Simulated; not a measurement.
In DFT-PBE+D3(BJ) with PAW potentials, ZnS in the rock salt structure (Fm-3m) relaxes to a = 5.033 Å. Zn has 6 nearest neighbours from 2.52 Å (octahedral); S has 6 nearest neighbours from 2.52 Å (octahedral). Against the elements it lies at -0.57 eV/atom, with no fitted shifts.

Electronic character: metallic (no gap).

The bulk modulus is 95.6 GPa.

This is a known high-pressure phase of the composition, computed here at zero pressure and temperature. The cell was relaxed with PBE+D3(BJ) under the symmetry of its start; its stability against distortions is not shown here. The references are the lowest solids computed at this level, not always the standard phases.

Potentials: the earlier of the program's two PAW sets.
